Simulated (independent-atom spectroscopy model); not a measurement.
## X-ray reflectivity of B₄C / InSb / Be / Si

Model calculation of the specular X-ray reflectivity by Parratt recursion with Névot-Croce roughness and Henke factors; no beam divergence or background; θ is the grazing angle of incidence, not 2θ. Photon energy 10000 eV; layers from the top.

```
layer  density (g/cm³)  thickness (nm)  roughness of its top (nm)
  B₄C             2.32            5.15                       0.29
 InSb             5.04            1.75                       0.58
   Be             1.68             8.2                       0.58
   Si             2.33       substrate                       0.85
```

```
θ (°)  log₁₀ R
  0.1    -0.01
 0.15    -0.03
  0.2    -1.07
 0.25    -0.97
  0.3    -1.26
 0.35    -1.74
  0.4    -2.44
 0.45    -3.40
  0.5    -4.50
 0.55    -3.66
  0.6    -3.09
 0.65    -2.84
  0.7    -2.79
 0.75    -2.88
  0.8    -3.07
 0.85    -3.31
  0.9    -3.56
 0.95    -3.84
    1    -4.26
 1.05    -4.82
  1.1    -4.74
 1.15    -4.43
  1.2    -4.30
 1.25    -4.28
  1.3    -4.32
 1.35    -4.39
  1.4    -4.52
 1.45    -4.75
  1.5    -5.09
 1.55    -5.56
  1.6    -5.94
 1.65    -5.87
  1.7    -5.70
 1.75    -5.59
  1.8    -5.55
 1.85    -5.57
  1.9    -5.66
 1.95    -5.79
    2    -5.93
 2.05    -6.03
  2.1    -6.08
 2.15    -6.10
  2.2    -6.12
 2.25    -6.15
  2.3    -6.21
 2.35    -6.30
  2.4    -6.42
 2.45    -6.55
  2.5    -6.67
 2.55    -6.74
```

The reflectivity stays below one half from 0.2° on. Away from its ends the grid shows 4 minima deeper than 0.02 in log₁₀ R, and log₁₀ R is -6.7 at 2.55°.
